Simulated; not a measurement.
Li3In2 in space group R-3m (No. 166; Li on 6c, Li on 3a, In on 6c) is relaxed with plane-wave PAW r²SCAN. What lattice parameters of the conventional cell result?

a = 4.738 Å, c = 14.623 Å.

Give the free coordinates with the occupied sites.

In one choice of origin and axes:

```tsv
atom	site	symmetry	x	y	z
Li	6c	3m	0.0000	0.0000	0.4038
Li	3a	-3m	0.0000	0.0000	0.0000
In	6c	3m	0.0000	0.0000	0.2062
```

The first step of the workflow began from a Materials Project structure, measured or hypothetical; the Crystallography Open Database files this formula in space group No. 166, but the cells were not matched. Whether it is the stable phase at ambient conditions was not checked. The r²SCAN relaxation kept the symmetry of its start; whether a distortion lowers the energy is not shown. Axis ratios of metals converge slowly with the k-mesh, so a and c are less sure than the volume.

Potentials: the later of the program's two PAW sets.
